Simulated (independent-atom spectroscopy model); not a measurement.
## Ni₂₀Sn₃B₆: X-ray fluorescence

Material: Ni₂₀Sn₃B₆, density 8.71 g/cm³ (from a DFT-relaxed cell). Calculated with the Sherman equation for a thick sample under monochromatic light: primary fluorescence only, ideal detector. Only a fixed set of main lines is modelled (Kα, Kβ; from Sc Lℓ, Lη, Lα, Lβ1-4,6,15, Lγ1-3; from Gd Mα and Mβ, which are rough), and Siegbahn partners within 80 eV are merged at their weighted mean. Lines under 1 keV or 0.3 % are left out.

Conditions: 20.216 keV photons, incidence 45°, take-off 45° from the surface.

```
energy (keV)  assignment  relative intensity  depth (μm)
       3.443    Sn Lα1,2                0.43         1.7
       7.472    Ni Kα1,2               100.0         5.9
       8.265    Ni Kβ1,3                16.7         7.2
```

The depth is the 1/e sampling depth of each line in this geometry.

No peak is listed for B: its lines are not excited, lie outside the range or fall under the cut.
